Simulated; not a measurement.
Ti (space group P6/mmm)

Space group P6/mmm (No. 191); a = b = 4.5679 Å, c = 2.8247 Å, α = β = 90.00°, γ = 120.00°

| atom | site | symmetry | x | y | z |
|---|---|---|---|---|---|
| Ti | 1a | 6/mmm | 0.0000 | 0.0000 | 0.0000 |
| Ti | 2d | -6m2 | 0.3333 | 0.6667 | 0.5000 |

The relaxed cell is deformed in two ways at once: its volume V is scaled, and at that volume it is stretched along z (the c axis of the conventional cell) so that c/a changes. Fractional atomic positions are held.

Computed with r2SCAN (plane waves to 500 eV, PAW, scalar-relativistic). k mesh 12×12×16 (Γ-centred), Fermi-Dirac smearing 0.05 eV. The energy includes the smearing's −TS. With partly filled bands, the response to shear is sensitive to the k mesh, so small differences along c/a are uncertain. This structure of Ti comes from the Materials Project and wasn't matched to a measured cell, so whether it has been observed is unchecked; the measured ambient cells at hand have space group No. 194 or 229. Ti is run without spin polarisation. Ti was relaxed with its symmetry unable to fall. The last digit holds for this mesh only.

Changes of ΔE (meV/atom) from the point V/V₀ = 1.000, (c/a)/(c/a)₀ = 1.000 when one coordinate moves alone (two changes are said to add if the coupling is within 5 % of the smaller one, nearly so within 20 %):

```tsv
point	change
V/V₀ = 1.000, (c/a)/(c/a)₀ = 0.960	12.6
V/V₀ = 1.000, (c/a)/(c/a)₀ = 0.980	3.0
V/V₀ = 0.920, (c/a)/(c/a)₀ = 1.000	45.5
V/V₀ = 0.960, (c/a)/(c/a)₀ = 1.000	10.7
V/V₀ = 1.040, (c/a)/(c/a)₀ = 1.000	9.5
V/V₀ = 1.080, (c/a)/(c/a)₀ = 1.000	35.8
V/V₀ = 1.000, (c/a)/(c/a)₀ = 1.020	2.8
V/V₀ = 1.000, (c/a)/(c/a)₀ = 1.040	10.9
```

Question: What is the change at V/V₀ = 1.080, (c/a)/(c/a)₀ = 1.040, where both move, and how far is it from the sum?

Answer: The sum of the single changes is 35.8 + (10.9) = 46.7; the calculation gives 47.8, so the coupling contributes 1.1 (under 20 % of the smaller single change, nearly additive).

Question: What is the change at V/V₀ = 0.960, (c/a)/(c/a)₀ = 1.040, where both move, and how far is it from the sum?

Answer: The sum of the single changes is 10.7 + (10.9) = 21.6; the calculation gives 20.6, so the coupling contributes -1.0 (under 20 % of the smaller single change, nearly additive).

(A scan under strain: stresses follow from slopes of the energy per volume, elastic moduli from its curvatures.)
